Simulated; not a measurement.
Input:

Input:
```yaml
crystal:
  lattice:
    - [3.0922229182, 0.0, 0.0]
    - [-1.5461114591, 2.7049935367, 0.0]
    - [0.0, 0.0, 41.0]
  periodic: [true, true, false]
  atoms:
    - { symbol: N, position: [0.3333333333, 0.6666666667, 0.4099433899] }
    - { symbol: Ge, position: [0.6666666667, 0.3333333333, 0.4244735173] }
    - { symbol: N, position: [0.6666666667, 0.3333333333, 0.4702151975] }
    - { symbol: Sc, position: [0.0, 0.0, 0.5] }
    - { symbol: N, position: [0.3333333333, 0.6666666667, 0.5297848025] }
    - { symbol: Ge, position: [0.3333333333, 0.6666666667, 0.5755264827] }
    - { symbol: N, position: [0.6666666667, 0.3333333333, 0.5900566101] }
kpoints:
  mp_grid: { grid: [24, 24, 1] }
basis: { xc_grid: 2 }
hamiltonian:
  xc: pbe
  pseudopotentials: { kind: paw }
scf:
  occupations: { method: gaussian, width: 0.05 }
relax:
  f_tol: 0.005
  max_steps: 150
output:
  eigenvalues: true
  stress: true
  write_potential: true
  volumetric_format: []
```

Output (shortened):

```
WARN output.stress: scf.convergence.dr2_threshold = 2.5e-8 eV (the default of a walk held to its f_tol) is looser than the 7e-10 eV advised for a printed …
Pseudopotential: N, paw, valence charge 5
Pseudopotential: Ge, paw, valence charge 14
Pseudopotential: Sc, paw, valence charge 11
Functional definition: PBE
Crystal: 7 atoms, lattice volume = 342.942 Å³
Basis set: ecut = 420 eV, 6661 PW (Γ), exchange–correlation on 48×48×576 points (8 copies of the dense FFT grid, shifted against one another)
Bands: 37, of which v1, the nominal top of the filled ones, is band 30 counted from 1 (29 counted from 0)
Symmetry: 4 space group operations
Space group: C2/m (ITA 12), of the structure as read, at distance tolerance 7.0e-5 Å
k-points: 157 of 576
SCF iter   1: F=—  HF=-12263.502271 eV  |F-HF|=—  |Δ(HF+E_count)|=         —  Δρ=4.76e-3  dr2=1.58e-1  ethr=1.77e-3  ⟨swp⟩=11.0  Hψ=35418  notcnv=0  defer=47
preconditioner: auto → LDOS
SCF iter   2: F=—  HF=-12263.474009 eV  |F-HF|=—  |Δ(HF+E_count)|=   2.83e-2  Δρ=2.06e-3  dr2=2.21e-2  ethr=2.67e-4  ⟨swp⟩=4.1  Hψ=11981  notcnv=0  defer=336
SCF iter   3: F=—  HF=-12263.473981 eV  |F-HF|=—  |Δ(HF+E_count)|=   2.74e-5  Δρ=4.45e-4  dr2=9.36e-4  ethr=3.74e-5  ⟨swp⟩=3.1  Hψ=9942  notcnv=0  defer=336
SCF iter   4: F=—  HF=-12263.474136 eV  |F-HF|=—  |Δ(HF+E_count)|=   1.55e-4  Δρ=1.66e-4  dr2=1.05e-4  ethr=1.59e-6  ⟨swp⟩=3.0  Hψ=11131  notcnv=0  defer=336
SCF iter   5: F=—  HF=-12263.474199 eV  |F-HF|=—  |Δ(HF+E_count)|=   6.26e-5  Δρ=6.22e-5  dr2=1.05e-5  ethr=1.78e-7  ⟨swp⟩=3.2  Hψ=12104  notcnv=0  defer=336
SCF iter   6: F=—  HF=-12263.474212 eV  |F-HF|=—  |Δ(HF+E_count)|=   1.34e-5  Δρ=1.59e-5  dr2=6.45e-7  ethr=1.06e-9  ⟨swp⟩=26.2  Hψ=75202  notcnv=0
iter 7 did not close the SCF: its close was put off until two iterations running show no level that it waits for move by more than its bar …
SCF iter   7: F=-12263.474216 eV  HF=-12263.474215 eV  |F-HF|=2.57e-7  |Δ(HF+E_count)|=   2.98e-6  Δρ=4.37e-6  dr2=4.76e-8  ethr=1.06e-9  ⟨swp⟩=16.8  Hψ=56065  notcnv=0
SCF iter   8: F=-12263.474216 eV  HF=-12263.474216 eV  |F-HF|=6.35e-8  |Δ(HF+E_count)|=   2.19e-7  Δρ=8.55e-7  dr2=1.28e-9  ethr=8.07e-11  ⟨swp⟩=11.6  Hψ=49151  notcnv=0
SCF 1 converged in 8 iterations: F = -12263.474216 eV  dr2 = 1.28e-9
relax step   1: F+E_penalty+E_count = -12263.47421569 eV  Δ(F+E_penalty+E_count) = +0.000e0 eV  max|allowed force component| = 8.872e-2 eV/Å  Δτ_max = 0.0000 Å  (8 SCF iters, dr2 threshold 6.25e-7 eV, accepted)
Crystal: 7 atoms, lattice volume = 342.942 Å³
iter 1 solved again at ethr=6.67e-6 eV; its pass at ethr=3.10e-3 eV (dr2=3.93e-3 eV) is discarded
SCF iter   1: F=—  HF=-12263.476457 eV  |F-HF|=—  |Δ(HF+E_count)|=         —  Δρ=1.35e-3  dr2=4.13e-3  ethr=6.67e-6  ⟨swp⟩=2.2  Hψ=17941  notcnv=0  defer=342
preconditioner: auto → LDOS
SCF iter   2: F=—  HF=-12263.475704 eV  |F-HF|=—  |Δ(HF+E_count)|=   7.53e-4  Δρ=5.70e-4  dr2=1.16e-3  ethr=6.67e-6  ⟨swp⟩=3.0  Hψ=10344  notcnv=0  defer=342
SCF iter   3: F=—  HF=-12263.475411 eV  |F-HF|=—  |Δ(HF+E_count)|=   2.94e-4  Δρ=1.54e-4  dr2=8.38e-5  ethr=1.97e-6  ⟨swp⟩=2.2  Hψ=8141  notcnv=0  defer=342
SCF iter   4: F=—  HF=-12263.475487 eV  |F-HF|=—  |Δ(HF+E_count)|=   7.67e-5  Δρ=3.90e-5  dr2=5.01e-6  ethr=1.42e-7  ⟨swp⟩=3.1  Hψ=10272  notcnv=0  defer=342
iter 5 did not close the SCF: its close was put off until two iterations running show no level that it waits for move by more than its bar …
SCF iter   5: F=-12263.475493 eV  HF=-12263.475491 eV  |F-HF|=1.43e-6  |Δ(HF+E_count)|=   3.95e-6  Δρ=1.14e-5  dr2=4.03e-7  ethr=8.34e-10  ⟨swp⟩=23.1  Hψ=71376  notcnv=0
iter 6 did not close the SCF: its close was put off until two iterations running show no level that it waits for move by more than its bar …
SCF iter   6: F=-12263.475493 eV  HF=-12263.475492 eV  |F-HF|=3.63e-7  |Δ(HF+E_count)|=   1.18e-6  Δρ=4.70e-6  dr2=1.24e-7  ethr=6.82e-10  ⟨swp⟩=13.4  Hψ=55630  notcnv=0
SCF iter   7: F=-12263.475493 eV  HF=-12263.475493 eV  |F-HF|=1.03e-7  |Δ(HF+E_count)|=   3.35e-7  Δρ=1.29e-6  dr2=4.79e-9  ethr=2.09e-10  ⟨swp⟩=12.5  Hψ=51891  notcnv=0
SCF 2 converged in 7 iterations: F = -12263.475493 eV  dr2 = 4.79e-9
relax step   2: F+E_penalty+E_count = -12263.47549280 eV  Δ(F+E_penalty+E_count) = -1.277e-3 eV  max|allowed force component| = 5.072e-2 eV/Å  Δτ_max = 0.0156 Å  (7 SCF iters, dr2 threshold 4.92e-7 eV, accepted)
Crystal: 7 atoms, lattice volume = 342.942 Å³
SCF iter   1: F=—  HF=-12263.475985 eV  |F-HF|=—  |Δ(HF+E_count)|=         —  Δρ=6.96e-4  dr2=1.02e-3  ethr=1.91e-5  ⟨swp⟩=2.0  Hψ=11581  notcnv=0  defer=337
preconditioner: auto → LDOS
SCF iter   2: F=—  HF=-12263.475770 eV  |F-HF|=—  |Δ(HF+E_count)|=   2.15e-4  Δρ=3.02e-4  dr2=2.70e-4  ethr=1.74e-6  ⟨swp⟩=3.0  Hψ=11168  notcnv=0  defer=337
SCF iter   3: F=—  HF=-12263.475664 eV  |F-HF|=—  |Δ(HF+E_count)|=   1.06e-4  Δρ=4.76e-5  dr2=7.68e-6  ethr=4.58e-7  ⟨swp⟩=2.8  Hψ=8795  notcnv=0  defer=337
SCF iter   4: F=—  HF=-12263.475755 eV  |F-HF|=—  |Δ(HF+E_count)|=   9.12e-5  Δρ=1.94e-5  dr2=1.21e-6  ethr=1.30e-8  ⟨swp⟩=3.6  Hψ=11614  notcnv=0  defer=337
SCF iter   5: F=-12263.475755 eV  HF=-12263.475755 eV  |F-HF|=8.32e-8  |Δ(HF+E_count)|=   1.74e-7  Δρ=3.64e-6  dr2=3.72e-8  ethr=2.73e-10  ⟨swp⟩=21.5  Hψ=66581  notcnv=0
SCF 3 converged in 5 iterations: F = -12263.475755 eV  dr2 = 3.72e-8
relax step   3: F+E_penalty+E_count = -12263.47575492 eV  Δ(F+E_penalty+E_count) = -2.621e-4 eV  max|allowed force component| = 9.709e-3 eV/Å  Δτ_max = 0.0086 Å  (5 SCF iters, dr2 threshold 1.61e-7 eV, accepted)
Crystal: 7 atoms, lattice volume = 342.942 Å³
SCF iter   1: F=—  HF=-12263.475680 eV  |F-HF|=—  |Δ(HF+E_count)|=         —  Δρ=9.52e-5  dr2=2.36e-5  ethr=3.36e-7  ⟨swp⟩=2.0  Hψ=10757  notcnv=0
preconditioner: auto → LDOS
SCF iter   2: F=—  HF=-12263.475766 eV  |F-HF|=—  |Δ(HF+E_count)|=   8.59e-5  Δρ=4.33e-5  dr2=5.14e-6  ethr=4.00e-8  ⟨swp⟩=3.0  Hψ=11151  notcnv=0
SCF iter   3: F=—  HF=-12263.475765 eV  |F-HF|=—  |Δ(HF+E_count)|=   6.97e-7  Δρ=5.93e-6  dr2=9.79e-8  ethr=8.72e-9  ⟨swp⟩=2.9  Hψ=9136  notcnv=0
SCF iter   4: F=-12263.475765 eV  HF=-12263.475765 eV  |F-HF|=9.72e-8  |Δ(HF+E_count)|=   1.14e-7  Δρ=2.55e-6  dr2=2.01e-8  ethr=4.24e-11  ⟨swp⟩=20.0  Hψ=59888  notcnv=0
SCF 4 converged in 4 iterations: F = -12263.475765 eV  dr2 = 2.01e-8
relax step   4: F+E_penalty+E_count = -12263.47576534 eV  Δ(F+E_penalty+E_count) = -1.042e-5 eV  max|allowed force component| = 2.504e-3 eV/Å  Δτ_max = 0.0012 Å  (4 SCF iters, accepted)
WARN: The output density's exchange-correlation potential varies sharply where the density is thin …
the relaxation is at rest under the 4 symmetry operations that the run kept from its start: a minimum is not shown …
SCF converged after 4 iterations
Stability not checked: this state was not tested for a lower state beside it, because too few of the mixer's solves of this state at the end of the SCF gave a …
Free energy (F): -12263.475765 eV
Harris-Foulkes:  -12263.475765 eV  (|F-HF|=9.72e-8)
Internal energy: -12263.472815 eV  (E = F + TS)
E sigma→0 (E₀):  -12263.474290 eV
Entropy (-TS):   -0.002950 eV (-0.421 meV/atom)
Fermi energy:    -7.102811 eV
--- Per-component energies (eV) ---
  E_band       = -1320.445257
  E_kinetic    = 1005.847077
  E_local      = -274634.675864  (includes V_loc(G=0)·N_el)
  E_nonlocal   = 1109.439900
  E_hartree    = 136296.102562
  E_xc         = -495.165961
  E_vxc        = -563.437824  (∫ρ·V_xc dr)
  E_paw        = -5511.075234  (= ΣΔE_a)
  E_vpaw       = -829.819260  (= ΣTr[D̂ρ^β])
  E_aug_tail   = 0.000756  (compensation charges beyond the density's cutoff)
  E_ewald      = 129966.053949
  E_smearing   = -0.002950  (= −TS)
  E_closure    =  0.000000  (closes the sum)
  Σ components = -12263.475765   (vs F -12263.475765, Δ=0.00e0)
  [band-id]    e_kinetic+e_local+e_nonlocal+2·e_hartree+e_vxc+e_vpaw+e_augmentation_tail = -1320.440092   (vs E_band -1320.445257, Δ=5.17e-3)
--- Forces (eV/Å), atoms counted from 1 ---
  atom   1  N      0.00000000     0.00048444     0.00007171
  atom   2  Ge     0.00000000    -0.00094146     0.00028819
  atom   3  N      0.00000000     0.00250387    -0.00044251
  atom   4  Sc     0.00000000     0.00000000     0.00000000
  atom   5  N      0.00000000    -0.00250387     0.00044251
  atom   6  Ge     0.00000000     0.00094146    -0.00028819
  atom   7  N      0.00000000    -0.00048444    -0.00007171
  max |Σ_I F_I| component: 2.17e-19 eV/Å
--- 2D stress c σ (N/m, compression-positive) ---
        3.268657       0.000000       0.000000
        0.000000       1.126380       0.000000
        0.000000       0.000000       0.000000
  P = ½ c Tr σ = 2.1975 N/m
--- Band table (eV; the first three rows and the last of 157) ---
  k-point 0: bands = ["-54.2345", "-32.9931", "-32.6612", "-32.6570", "-31.0370", "-31.0344", "-31.0044", "-31.0043", "-31.0006", "-31.0006", "-30.8692", "-30.8692", "-30.8661", "-30.8660", "-23.4421", "-23.3823", "-20.4328", "-19.5369", "-12.8300", …
  k-point 1: bands = ["-54.2331", "-32.9903", "-32.6729", "-32.6592", "-31.0374", "-31.0350", "-31.0036", "-31.0035", "-30.9992", "-30.9991", "-30.8693", "-30.8693", "-30.8667", "-30.8667", "-23.4158", "-23.3569", "-20.4132", "-19.5358", "-12.8102", …
  k-point 2: bands = ["-54.2289", "-32.9819", "-32.7071", "-32.6657", "-31.0389", "-31.0369", "-31.0011", "-31.0007", "-30.9950", "-30.9950", "-30.8695", "-30.8695", "-30.8687", "-30.8687", "-23.3373", "-23.2811", "-20.3557", "-19.5328", "-12.7552", …
  k-point 156: bands = ["-54.1470", "-33.1990", "-32.9246", "-32.8161", "-31.0597", "-31.0596", "-30.9595", "-30.9591", "-30.9331", "-30.9327", "-30.8993", "-30.8991", "-30.8712", "-30.8711", "-21.0684", "-21.0573", "-19.6111", "-19.5145", "-14.5280", …
--- Relaxed structure (4 steps of the walk, 4 accepted, 0 SCFs on fresh bases) ---
  F+E_penalty+E_count = -12263.47576534 eV   max|allowed force component| = 2.504e-3 eV/Å
  cell:  # Å, volume = 342.9422 Å³
    - [3.0922229182, 0.0, 0.0]
    - [-1.5461114591, 2.7049935367, 0.0]
    - [0.0, 0.0, 41.0]
  atoms:
    - { symbol: N, position: [0.33734369378987694, 0.674687387579754, 0.40968236996865764] }
    - { symbol: Ge, position: [0.6698276533418934, 0.339655306683787, 0.4243481361478791] }
    - { symbol: N, position: [0.6673775369463699, 0.33475507389273984, 0.47007695010466] }
    - { symbol: Sc, position: [0.0, 0.0, 0.5] }
    - { symbol: N, position: [0.33262246305362997, 0.66524492610726, 0.5299230498953401] }
    - { symbol: Ge, position: [0.3301723466581063, 0.6603446933162127, 0.5756518638521209] }
    - { symbol: N, position: [0.6626563062101228, 0.32531261242024584, 0.5903176300313424] }
```

Cost: about 7 core-minutes (a rough figure) on shared cores.

This run is a variant of the relaxed cell: strain -1 % along x, +0 % along y, atoms relaxed.

The layer was typed in or built on a layer type; whether it exists free-standing was not checked. The run is without spin polarisation: the cell has an odd number of electrons (59), and a magnetic state, which may lie lower, was not tried. The strained cell keeps its size and symmetry.

Potentials: the later of the program's two PAW sets.

The program is a plane-wave DFT code.
